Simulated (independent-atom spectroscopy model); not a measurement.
Calculated for a thin film: kinematic factor at the mean atomic weight, Rutherford cross section in the laboratory frame with L'Ecuyer screening, area = atoms × cross section. Energy loss, isotope splitting and nuclear resonances are left out, resolution is ideal, and atoms about as light as the ion give no peak. Conditions: 2 MeV ⁷Li ions, scattering angle 120°.

Question: Which composition gives this spectrum?

| energy (keV) | relative intensity |
| --- | --- |
| 481 | 6.7 |
| 1360 | 20.6 |
| 1707 | 100.0 |

In this model the signal per atom, relative to the largest, is 0.0168 for the peak at 481, 0.206 for the peak at 1360, 1.00 for the peak at 1707.

A. CsMnO₄
B. Cs₂MnO₄
C. Cs₂MnO₈
D. Cs₂MnO₃

Answer: A. Assignments: 481 O, 1360 Mn, 1707 Cs. Intensity over signal per atom gives O 6.7/0.0168 ≈ 400, Mn 20.6/0.206 ≈ 100, Cs 100.0/1.00 ≈ 100, in the ratio 4 : 1 : 1.
